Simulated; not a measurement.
NbAs₄Si₂:
```xyz
7
Lattice="3.6819 0.0000 0.0000 -1.8410 3.1886 0.0000 0.0000 0.0000 46.0000" Properties=species:S:1:pos:R:3 pbc="T T F"
As     0.0000     2.1258    18.0213
Si     1.8410     1.0629    19.1069
As     1.8410     1.0629    21.4540
Nb     0.0000     0.0000    23.0000
As     1.8410     1.0629    24.5460
Si     1.8410     1.0629    26.8931
As     0.0000     2.1258    27.9787
```
The layer is periodic in x and y and isolated along z.

Relaxed with PBE. Special points in fractions of this cell's reciprocal vectors: Γ (0.000, 0.000, 0.000); M (0.500, 0.000, 0.000); K (0.333, 0.333, 0.000).

Q: List the band energies nearest the Fermi level at these points for the unnamed program at the PBE with spin–orbit coupling level (PAW).

A: In eV from the Fermi level; about four levels below and three above (degenerate sets whole), none deeper than 8.9 eV; points with the same levels are listed once.

| k | below | above |
|---|---|---|
| Γ | -0.51 -0.51 -0.35 -0.35 | 0.32 0.32 2.01 2.01 |
| M | -0.34 -0.34 -0.24 -0.24 | 1.51 1.51 1.52 1.52 |
| K | -1.62 -1.50 -1.49 -1.49 | 0.66 0.82 1.41 |

Space group P-6m2 (MA2Z4 (prismatic core, outer Z over the empty site)-type). The layer was typed in or built on a layer type; whether it exists free-standing was not checked. The cell was relaxed with PBE under the symmetry of its start; its stability against distortions is not shown here. The workflow began spin-polarised and lost its moments. The bands are those of the non-magnetic state. The cell computed holds one Nb atom, so no antiferromagnetic order was within reach.

Potentials: the later of the program's two PAW sets.
